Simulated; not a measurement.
Input, command and steps of a relaxation.

```yaml
crystal:
  lattice:
    - [4.7836509423, 0.0, 0.0]
    - [0.0, 4.7836509423, 0.0]
    - [0.0, 0.0, 4.7836509423]
  atoms:
    - { symbol: Mg, position: [0.0, 0.0, 0.0] }
    - { symbol: Sc, position: [0.5, 0.0, 0.0] }
    - { symbol: Sc, position: [0.0, 0.5, 0.0] }
    - { symbol: Sc, position: [0.0, 0.0, 0.5] }
basis:
  ecutwfc: 420
kpoints:
  mp_grid: { grid: [4, 4, 4] }
hamiltonian:
  xc: pbe
scf:
  occupations: { method: gaussian, width: 0.1 }
  lower_state_search: "off"
output:
  forces: true
  stress: true
  eigenvalues: true
relax:
  adjacent_minimum: "off"
  f_tol: 0.04
  max_steps: 70
  cell: { stress_tol: 0.4 }
```

```bash
dft run input.yaml --threads 1 --pin off --max-ram 2560MiB --backend cpu --events-out ev --progress --plain --runs-dir out
```

Level of theory: DFT PBE, scalar-relativistic, plane waves, PAW.

Of 7 frames 6 are shown, positions in Å and forces in eV/Å; the SCF threshold varies from step to step. Steps run on the plane waves of an earlier cell, with a Pulay correction in the pressure. The basis is chosen afresh for the last frame, the zero of the energies, and at times for earlier ones too; energy and pressure step there, also at an unchanged geometry. Here that happened at step 5 (-3 meV/atom, 0.2 GPa); the frames before carry an error of that size.

```xyz
4
Lattice="4.7837 0.0000 0.0000 0.0000 4.7837 0.0000 0.0000 0.0000 4.7837" Properties=species:S:1:pos:R:3:forces:R:3 pbc="T T T" step=1 free_energy_over_end_meV_per_atom=453.65 pressure_GPa=15.80
Mg    0.0000    0.0000    0.0000    0.0000    0.0000    0.0000
Sc    2.3918    0.0000    0.0000    0.0000    0.0000    0.0000
Sc    0.0000    2.3918    0.0000    0.0000    0.0000    0.0000
Sc    0.0000    0.0000    2.3918    0.0000    0.0000    0.0000
4
Lattice="5.0169 0.0000 0.0000 0.0000 5.0169 0.0000 0.0000 0.0000 5.0169" Properties=species:S:1:pos:R:3:forces:R:3 pbc="T T T" step=2 free_energy_over_end_meV_per_atom=156.88 pressure_GPa=7.59
Mg    0.0000    0.0000    0.0000    0.0000    0.0000    0.0000
Sc    2.5084    0.0000    0.0000    0.0000    0.0000    0.0000
Sc    0.0000    2.5084    0.0000    0.0000    0.0000    0.0000
Sc    0.0000    0.0000    2.5084    0.0000    0.0000    0.0000
4
Lattice="5.2522 0.0000 0.0000 0.0000 5.2522 0.0000 0.0000 0.0000 5.2522" Properties=species:S:1:pos:R:3:forces:R:3 pbc="T T T" step=3 free_energy_over_end_meV_per_atom=21.95 pressure_GPa=2.20
Mg    0.0000    0.0000    0.0000    0.0000    0.0000    0.0000
Sc    2.6261    0.0000    0.0000    0.0000    0.0000    0.0000
Sc    0.0000    2.6261    0.0000    0.0000    0.0000    0.0000
Sc    0.0000    0.0000    2.6261    0.0000    0.0000    0.0000
4
Lattice="5.3617 0.0000 0.0000 0.0000 5.3617 0.0000 0.0000 0.0000 5.3617" Properties=species:S:1:pos:R:3:forces:R:3 pbc="T T T" step=4 free_energy_over_end_meV_per_atom=4.12 pressure_GPa=0.37
Mg    0.0000    0.0000    0.0000    0.0000    0.0000    0.0000
Sc    2.6808    0.0000    0.0000    0.0000    0.0000    0.0000
Sc    0.0000    2.6808    0.0000    0.0000    0.0000    0.0000
Sc    0.0000    0.0000    2.6808    0.0000    0.0000    0.0000
4
Lattice="5.3617 0.0000 0.0000 0.0000 5.3617 0.0000 0.0000 0.0000 5.3617" Properties=species:S:1:pos:R:3:forces:R:3 pbc="T T T" step=5 free_energy_over_end_meV_per_atom=1.33 pressure_GPa=0.52
Mg    0.0000    0.0000    0.0000    0.0000    0.0000    0.0000
Sc    2.6808    0.0000    0.0000    0.0000    0.0000    0.0000
Sc    0.0000    2.6808    0.0000    0.0000    0.0000    0.0000
Sc    0.0000    0.0000    2.6808    0.0000    0.0000    0.0000
4
Lattice="5.3970 0.0000 0.0000 0.0000 5.3970 0.0000 0.0000 0.0000 5.3970" Properties=species:S:1:pos:R:3:forces:R:3 pbc="T T T" step=7 free_energy_over_end_meV_per_atom=0.00 pressure_GPa=0.04
Mg    0.0000    0.0000    0.0000    0.0000    0.0000    0.0000
Sc    2.6985    0.0000    0.0000    0.0000    0.0000    0.0000
Sc    0.0000    2.6985    0.0000    0.0000    0.0000    0.0000
Sc    0.0000    0.0000    2.6985    0.0000    0.0000    0.0000
```

The start puts this composition into another compound's structure type, which needn't suit it. The cell swells from 27.4 to 39.3 Å³ an atom, so the end can be far from any stable crystal. At the end the space group is Pm-3m (tolerance 0.05 Å).

The run took 18 s on 1 thread of AMD EPYC 7R43 64-Core Processor (Zen 3), with other jobs on the host, peak memory 0.45 GiB.

The k mesh is coarse.